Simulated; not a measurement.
Ge:
```
CELL_PARAMETERS angstrom
      2.71829     0.00000     0.00000
     -1.35914     2.35411     0.00000
      0.00000     0.00000    26.00000
ATOMIC_POSITIONS crystal
  Ge 0.00000 0.00000 0.50000
```
The layer is periodic in x and y and isolated along z.

Relaxed with r²SCAN+D4. Special points in fractions of this cell's reciprocal vectors: Γ (0.000, 0.000, 0.000); M (0.500, 0.000, 0.000); K (0.333, 0.333, 0.000).

Task: List the band energies nearest the Fermi level at these points for the unnamed program at the r²SCAN+D4 with spin–orbit coupling level (PAW).

Result: In eV from the Fermi level; about four levels below and three above (degenerate sets whole), none deeper than 8.9 eV; … stands for higher levels left out; points with the same levels are listed once.

```json
[
 {"k": "Γ", "below": "-3.24 -3.24", "above": "3.52 3.52 4.61 4.61"},
 {"k": "M", "below": "-5.99 -5.99 -4.94 -4.94", "above": "2.33 2.33 …"},
 {"k": "K", "below": "-2.42 -2.42 -2.28 -2.28", "above": "3.63 3.63 …"}
]
```

Space group P6/mmm (flat triangular-type). The layer was typed in or built on a layer type; whether it exists free-standing was not checked. It is flat by the symmetry kept. Symmetry was held in the r²SCAN+D4 relaxation; its stability against distortions is not shown here.

Potentials: the later of the program's two PAW sets.
